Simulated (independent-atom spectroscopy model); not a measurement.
## X-ray reflectivity of AlAs / Ag / Be / InP

Calculated: specular X-ray reflectivity by Parratt recursion with Névot-Croce roughness and Henke factors; no beam divergence or background; θ is the grazing angle of incidence, not 2θ. Photon energy 8047.8 eV; layers from the top.

```
layer  density (g/cm³)  thickness (nm)  roughness of its top (nm)
 AlAs             3.53            12.4                        0.7
   Ag             9.57            5.67                       0.32
   Be             1.83            29.4                       0.56
  InP             4.81       substrate                       0.37
```

(θ (°), log₁₀ R): (0.070, -0.01), (0.090, -0.01), (0.110, -0.01), (0.130, -0.01), (0.150, -0.02), (0.170, -0.02), (0.190, -0.03), (0.210, -0.04), (0.230, -0.04), (0.250, -0.05), (0.270, -0.09), (0.290, -0.15), (0.310, -0.16), (0.330, -0.30), (0.350, -0.56), (0.370, -0.82), (0.390, -0.74), (0.410, -0.56), (0.430, -0.49), (0.450, -0.53), (0.470, -0.66), (0.490, -0.83), (0.510, -0.91), (0.530, -0.94), (0.550, -1.03), (0.570, -1.21), (0.590, -1.45), (0.610, -1.69), (0.630, -1.78), (0.650, -1.66), (0.670, -1.55), (0.690, -1.55), (0.710, -1.70), (0.730, -2.02), (0.750, -2.35), (0.770, -2.40), (0.790, -2.42), (0.810, -2.67), (0.830, -3.34), (0.850, -3.57), (0.870, -3.10), (0.890, -3.10), (0.910, -3.53), (0.930, -4.82), (0.950, -4.01), (0.970, -3.57), (0.990, -3.28), (1.010, -3.00), (1.030, -2.85), (1.050, -2.86)

The reflectivity stays below one half from 0.35° on. Away from its ends the grid shows 4 minima deeper than 0.02 in log₁₀ R, and log₁₀ R is -2.9 at 1.05°.
